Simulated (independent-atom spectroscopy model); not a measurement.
# X-ray reflectivity of SiC / BaTiO₃ / Si

Calculated: specular X-ray reflectivity by Parratt recursion with Névot-Croce roughness and Henke factors; no beam divergence or background; θ is the grazing angle of incidence, not 2θ. Photon energy 8047.8 eV; layers from the top.

| layer | density (g/cm³) | thickness (nm) | roughness of its top (nm) |
| --- | --- | --- | --- |
| SiC | 3.19 | 2.15 | 0.72 |
| BaTiO₃ | 5.87 | 30.7 | 0.72 |
| Si | 2.33 | substrate | 0.97 |

(θ (°), log₁₀ R): (0.080, -0.01), (0.110, -0.02), (0.140, -0.03), (0.170, -0.04), (0.200, -0.05), (0.230, -0.07), (0.260, -0.09), (0.290, -0.14), (0.320, -0.28), (0.350, -0.75), (0.380, -0.90), (0.410, -1.30), (0.440, -1.68), (0.470, -1.50), (0.500, -1.83), (0.530, -2.45), (0.560, -2.12), (0.590, -2.12), (0.620, -2.62), (0.650, -3.12), (0.680, -2.65), (0.710, -2.68), (0.740, -3.22), (0.770, -3.87), (0.800, -3.23), (0.830, -3.21), (0.860, -3.72), (0.890, -4.93), (0.920, -3.86), (0.950, -3.75), (0.980, -4.20), (1.010, -8.84), (1.040, -4.46), (1.070, -4.28), (1.100, -4.73), (1.130, -6.34), (1.160, -4.81), (1.190, -4.66), (1.220, -5.14), (1.250, -6.45)

The reflectivity stays below one half from 0.35° on. Away from its ends the grid shows 7 minima deeper than 0.02 in log₁₀ R, and log₁₀ R is -6.5 at 1.25°.
